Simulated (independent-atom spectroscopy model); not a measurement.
**X-ray reflectivity of HfO₂ / MgO**

Model calculation of the specular X-ray reflectivity by Parratt recursion with Névot-Croce roughness and Henke factors; no beam divergence or background; θ is the grazing angle of incidence, not 2θ. Photon energy 17479.3 eV; layers from the top.

```
layer  density (g/cm³)  thickness (nm)  roughness of its top (nm)
 HfO₂             8.46              11                       0.78
  MgO             3.58       substrate                       0.36
```

(θ (°), log₁₀ R): (0.090, -0.04), (0.130, -0.09), (0.170, -0.27), (0.210, -0.82), (0.250, -2.16), (0.290, -1.96), (0.330, -1.97), (0.370, -2.52), (0.410, -3.91), (0.450, -3.10), (0.490, -2.97), (0.530, -3.35), (0.570, -4.60), (0.610, -4.26), (0.650, -3.83), (0.690, -3.98), (0.730, -4.62), (0.770, -5.29), (0.810, -4.67), (0.850, -4.62), (0.890, -4.92), (0.930, -5.41), (0.970, -5.38), (1.010, -5.26), (1.050, -5.37), (1.090, -5.64), (1.130, -5.82), (1.170, -5.82), (1.210, -5.87), (1.250, -6.02), (1.290, -6.19), (1.330, -6.28), (1.370, -6.36), (1.410, -6.46), (1.450, -6.59), (1.490, -6.71), (1.530, -6.81), (1.570, -6.92), (1.610, -7.03), (1.650, -7.15), (1.690, -7.26), (1.730, -7.37), (1.770, -7.49), (1.810, -7.60), (1.850, -7.72), (1.890, -7.84), (1.930, -7.96), (1.970, -8.08), (2.010, -8.20), (2.050, -8.32)

The reflectivity stays below one half from 0.21° on. Away from its ends the grid shows 5 minima deeper than 0.02 in log₁₀ R, and log₁₀ R is -8.3 at 2.05°.
